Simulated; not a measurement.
Ti3C2O2:
```yaml
crystal:
  lattice:
    - [3.03635, 0.00000, 0.00000]
    - [-1.51817, 2.62955, 0.00000]
    - [0.00000, 0.00000, 40.00000]
  atoms:
    - { symbol: O, position: [0.00000, 0.00000, 0.41307] }
    - { symbol: Ti, position: [0.33333, 0.66667, 0.43571] }
    - { symbol: C, position: [0.66667, 0.33333, 0.46859] }
    - { symbol: Ti, position: [0.00000, 0.00000, 0.50000] }
    - { symbol: C, position: [0.33333, 0.66667, 0.53141] }
    - { symbol: Ti, position: [0.66667, 0.33333, 0.56429] }
    - { symbol: O, position: [0.00000, 0.00000, 0.58693] }
```
The layer is periodic in x and y and isolated along z.

Relaxed with PBE.

Task: All from the unnamed program at the PBE level (PAW), unless another level is named. Give the electronic character.

Result: metallic.

Task: What about the work function?

Result: 5.91 eV.

Space group P-3m1 (M3X2T2 MXene-type). The layer was typed in or built on a layer type; whether it exists free-standing was not checked. Symmetry was held in the PBE relaxation; whether a distortion lowers the energy is not shown. The run is not spin-polarised. Without spin polarisation and U, an open-shell compound can come out a false metal.

Potentials: the later of the program's two PAW sets.
